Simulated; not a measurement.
A distorted cell of hypothetical PtSe2 (2H-MoS2 type, space group P6_3/mmc):

```xyz
6
Lattice="3.6692 0.0000 0.0000 -1.8346 3.1777 0.0000 0.0000 0.0000 11.4959" Properties=species:S:1:pos:R:3 pbc="T T T"
Pt     0.0000     2.1184     2.8740
Pt     1.8346     1.0592     8.6219
Se     0.0000     2.1184     7.1755
Se     1.8346     1.0592     1.4276
Se     1.8346     1.0592     4.3204
Se     0.0000     2.1184    10.0683
```

Calculation: r2SCAN+rVV10 (plane waves to 500 eV, PAW, scalar-relativistic). k mesh 15×15×4 (Γ-centred), Fermi-Dirac smearing 0.05 eV. The energy includes the smearing's −TS. Compression counts positive. PtSe2 is run without spin polarisation. PtSe2 was placed on the 2H-MoS2 prototype; in this space group it isn't among the measured cells at hand, so it is a hypothetical phase, unless it forms under other conditions; the measured ambient cells at hand have space group No. 164. PtSe2 was relaxed with its symmetry unable to fall. Spin-orbit coupling is left out, though Pt is heavy.

Give the stress tensor in GPa and the pressure.


```
   -2.8      0.0      0.0
    0.0     -2.8      0.0
    0.0      0.0     -1.5
```
The pressure, a third of the trace, is -2.4 GPa.

It is the relaxed cell scaled evenly to V/V₀ = 1.067, atoms relaxed where free. What is its energy relative to the relaxed cell?

12 meV/atom.

(Under strain, the slope of the energy per volume gives the stress and its curvature an elastic modulus.)
